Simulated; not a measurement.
A run. Input:

Input:
```yaml
crystal:
  lattice:
    - [-3.0256935542, 3.0256935542, 2.4436357814]
    - [3.0256935542, -3.0256935542, 2.4436357814]
    - [3.0256935542, 3.0256935542, -2.4436357814]
  atoms:
    - { symbol: Cu, position: [0.75, 0.75, 0.0] }
    - { symbol: Cu, position: [0.25, 0.25, 0.0] }
    - { symbol: Al, position: [0.1586277981, 0.6586277981, 0.8172555963] }
    - { symbol: Al, position: [0.6586277981, 0.8413722019, 0.5] }
    - { symbol: Al, position: [0.8413722019, 0.3413722019, 0.1827444037] }
    - { symbol: Al, position: [0.3413722019, 0.1586277981, 0.5] }
kpoints:
  mp_grid: { grid: [11, 11, 11] }
  band_path:
    path:
      - [[0.0, 0.0, 0.0], [0.0, 0.0, 0.5], [-0.5, 0.5, 0.5], [0.0, 0.0, 0.0], [0.4130658731, 0.4130658731, -0.4130658731]]  # Γ-X-M-Γ-Z
      - [[-0.4130658731, 0.5869341269, 0.4130658731], [-0.5, 0.5, 0.5]]  # Z_0-M
      - [[0.0, 0.0, 0.5], [0.25, 0.25, 0.25], [0.0, 0.5, 0.0], [0.0, 0.0, 0.0]]  # X-P-N-Γ
    npoints: 14
basis: { xc_grid: 2 }
hamiltonian:
  xc: pbe
  pseudopotentials: { kind: paw }
scf:
  n_extra_bands: 12
  convergence: { dr2_threshold: 0.0000000001 }
  occupations: { method: gaussian, width: 0.1 }
checkpoint: { write: metal.run }
output:
  forces: true
  stress: true
  eigenvalues: true
  cutoff_correction: 700 eV
  dos:
    e_range: [-15.0, 12.0]
    de: 0.05
    nscf_kmesh: { grid: [16, 16, 16] }
    projected: { site_lists: { cell: [Al, Cu] } }
```

Output (shortened):

```
Pseudopotential: Cu, paw, valence charge 19
Pseudopotential: Al, paw, valence charge 3
Functional definition: PBE
Crystal: 6 atoms, lattice volume = 89.484 Å³
Basis set: ecut = 420 eV, 1721 PW (Γ), exchange–correlation on 72×72×72 points (8 copies of the dense FFT grid, shifted against one another)
Bands: 37, of which v1, the nominal top of the filled ones, is band 25 counted from 1 (24 counted from 0)
Symmetry: 16 space group operations
Space group: I4/mcm (ITA 140), of the structure as read, at distance tolerance 4.5e-5 Å
k-points: 126 of 1331
SCF iter   1: F=—  HF=-15401.334186 eV  |F-HF|=—  |Δ(HF+E_count)|=         —  Δρ=4.91e-3  dr2=1.88e-2  ethr=1.77e-3  ⟨swp⟩=6.9  Hψ=22207  notcnv=0  defer=190
preconditioner: auto → Kerker (q_TF=auto, 2.476 Å⁻¹)
SCF iter   2: F=—  HF=-15401.332624 eV  |F-HF|=—  |Δ(HF+E_count)|=   1.56e-3  Δρ=1.01e-3  dr2=1.51e-3  ethr=3.75e-5  ⟨swp⟩=2.1  Hψ=7491  notcnv=0  defer=236
SCF iter   3: F=—  HF=-15401.332325 eV  |F-HF|=—  |Δ(HF+E_count)|=   2.99e-4  Δρ=8.62e-4  dr2=1.16e-3  ethr=3.03e-6  ⟨swp⟩=2.1  Hψ=5442  notcnv=0  defer=236
SCF iter   4: F=—  HF=-15401.332164 eV  |F-HF|=—  |Δ(HF+E_count)|=   1.61e-4  Δρ=1.39e-4  dr2=4.95e-5  ethr=2.33e-6  ⟨swp⟩=2.3  Hψ=5289  notcnv=0  defer=236
SCF iter   5: F=—  HF=-15401.332155 eV  |F-HF|=—  |Δ(HF+E_count)|=   8.77e-6  Δρ=1.29e-4  dr2=9.23e-6  ethr=9.90e-8  ⟨swp⟩=2.1  Hψ=5726  notcnv=0  defer=236
SCF iter   6: F=—  HF=-15401.332150 eV  |F-HF|=—  |Δ(HF+E_count)|=   4.82e-6  Δρ=9.10e-6  dr2=6.47e-8  ethr=1.85e-8  ⟨swp⟩=2.0  Hψ=5401  notcnv=0  defer=236
SCF iter   7: F=—  HF=-15401.332153 eV  |F-HF|=—  |Δ(HF+E_count)|=   2.99e-6  Δρ=4.35e-6  dr2=1.30e-8  ethr=1.29e-10  ⟨swp⟩=2.0  Hψ=6223  notcnv=0  defer=236
SCF iter   8: F=—  HF=-15401.332153 eV  |F-HF|=—  |Δ(HF+E_count)|=   1.36e-9  Δρ=5.98e-7  dr2=2.73e-10  ethr=2.61e-11  ⟨swp⟩=2.1  Hψ=5177  notcnv=0  defer=236
SCF iter   9: F=-15401.332153 eV  HF=-15401.332153 eV  |F-HF|=5.46e-12  |Δ(HF+E_count)|=  7.46e-11  Δρ=6.40e-8  dr2=3.37e-12  ethr=1.00e-12  ⟨swp⟩=9.6  Hψ=21129  notcnv=0
SCF 1 converged in 9 iterations: F = -15401.332153 eV  dr2 = 3.37e-12
NSCF: frozen V_eff on 115 k-points
NSCF: frozen V_eff on 349 k-points
SCF converged after 9 iterations
Free energy (F): -15401.332153 eV
Harris-Foulkes:  -15401.332153 eV  (|F-HF|=5.46e-12)
Internal energy: -15401.320969 eV  (E = F + TS)
E sigma→0 (E₀):  -15401.326561 eV
Entropy (-TS):   -0.011184 eV (-1.864 meV/atom)
Estimated correction to a cutoff of 700 eV: -0.007988 eV
Fermi energy:    10.336634 eV
--- Per-component energies (eV) ---
  E_band       = -931.234214
  E_kinetic    = 690.921788
  E_local      = -12428.530125  (includes V_loc(G=0)·N_el)
  E_nonlocal   = 809.189084
  E_hartree    = 5623.926181
  E_xc         = -340.056419
  E_vxc        = -349.738093  (∫ρ·V_xc dr)
  E_paw        = -5185.450051  (= ΣΔE_a)
  E_vpaw       = -900.929780  (= ΣTr[D̂ρ^β])
  E_aug_tail   = 0.000591  (compensation charges beyond the density's cutoff)
  E_ewald      = -4571.322018
  E_smearing   = -0.011184  (= −TS)
  E_closure    =  0.000000  (closes the sum)
  Σ components = -15401.332153   (vs F -15401.332153, Δ=0.00e0)
  [band-id]    e_kinetic+e_local+e_nonlocal+2·e_hartree+e_vxc+e_vpaw+e_augmentation_tail = -931.234173   (vs E_band -931.234214, Δ=4.17e-5)
--- Forces (eV/Å), atoms counted from 1 ---
  atom   1  Cu     0.00000000     0.00000000     0.00000000
  atom   2  Cu     0.00000000     0.00000000     0.00000000
  atom   3  Al    -0.00019592    -0.00019592     0.00000000
  atom   4  Al     0.00019592    -0.00019592     0.00000000
  atom   5  Al     0.00019592     0.00019592     0.00000000
  atom   6  Al    -0.00019592     0.00019592     0.00000000
  max |Σ_I F_I| component: 3.47e-18 eV/Å
--- Stress (GPa, compression-positive) ---
        0.002059       0.000000       0.000000
        0.000000       0.002059       0.000000
        0.000000       0.000000       0.013723
  P = ⅓ Tr σ = 0.0059 GPa (0.059 kbar)
--- Band table (eV; the first three rows and the last of 126) ---
  k-point 0: bands = ["-103.3450", "-103.3365", "-60.7199", "-60.7199", "-60.7114", "-60.7114", "-60.7022", "-60.6094", "-0.4037", "5.0641", "5.2711", "5.2711", "5.3058", "6.1991", "6.3204", "6.6304", "6.9300", "7.1811", "7.1811", "7.4350", "7.4350", …
  k-point 1: bands = ["-103.3450", "-103.3365", "-60.7199", "-60.7199", "-60.7114", "-60.7114", "-60.7022", "-60.6094", "-0.3359", "4.9638", "5.2540", "5.2796", "5.2929", "6.1595", "6.3321", "6.6027", "6.8612", "6.8681", "7.1805", "7.1812", "7.5321", …
  k-point 2: bands = ["-103.3450", "-103.3365", "-60.7199", "-60.7199", "-60.7114", "-60.7114", "-60.7022", "-60.6094", "-0.1330", "4.4764", "5.2092", "5.2913", "5.3556", "6.0713", "6.3468", "6.3663", "6.4766", "6.7652", "7.1788", "7.1812", "7.7888", …
  k-point 125: bands = ["-103.3450", "-103.3365", "-60.7199", "-60.7199", "-60.7114", "-60.7114", "-60.7022", "-60.6094", "2.8575", "3.4468", "3.5965", "4.1380", "5.0602", "5.5024", "5.5855", "5.8645", "6.0251", "6.2849", "6.2920", "6.6033", "7.0862", …
```

Cost: about 60 core-seconds (a rough figure) on shared cores.

The PBE relaxation kept the symmetry of its start; of distortions, only those at the zone centre were tested. No spin polarisation was allowed.

Potentials: the later of the program's two PAW sets.

The program is a plane-wave DFT code.
